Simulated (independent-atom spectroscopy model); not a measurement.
X-ray reflectivity of WS₂ / SiO₂

Calculated: specular X-ray reflectivity by Parratt recursion with Névot-Croce roughness and Henke factors; no beam divergence or background; θ is the grazing angle of incidence, not 2θ. Photon energy 8047.8 eV; layers from the top.

```tsv
layer	density (g/cm³)	thickness (nm)	roughness of its top (nm)
WS₂	7.36	2.92	0.58
SiO₂	2.2	substrate	0.57
```

(θ (°), log₁₀ R): (0.100, -0.02), (0.150, -0.03), (0.200, -0.06), (0.250, -0.53), (0.300, -0.80), (0.350, -0.99), (0.400, -1.16), (0.450, -1.31), (0.500, -1.45), (0.550, -1.59), (0.600, -1.72), (0.650, -1.85), (0.700, -1.99), (0.750, -2.12), (0.800, -2.25), (0.850, -2.39), (0.900, -2.53), (0.950, -2.68), (1.000, -2.83), (1.050, -2.99), (1.100, -3.16), (1.150, -3.34), (1.200, -3.53), (1.250, -3.74), (1.300, -3.97), (1.350, -4.22), (1.400, -4.49), (1.450, -4.80), (1.500, -5.11), (1.550, -5.34), (1.600, -5.39), (1.650, -5.30), (1.700, -5.20), (1.750, -5.12), (1.800, -5.07), (1.850, -5.04), (1.900, -5.04), (1.950, -5.06), (2.000, -5.09), (2.050, -5.13), (2.100, -5.19), (2.150, -5.26), (2.200, -5.34), (2.250, -5.43), (2.300, -5.53), (2.350, -5.64), (2.400, -5.76), (2.450, -5.89), (2.500, -6.03), (2.550, -6.18)

The reflectivity stays below one half from 0.25° on. Away from its ends the grid shows 1 minimum deeper than 0.02 in log₁₀ R, and log₁₀ R is -6.2 at 2.55°.
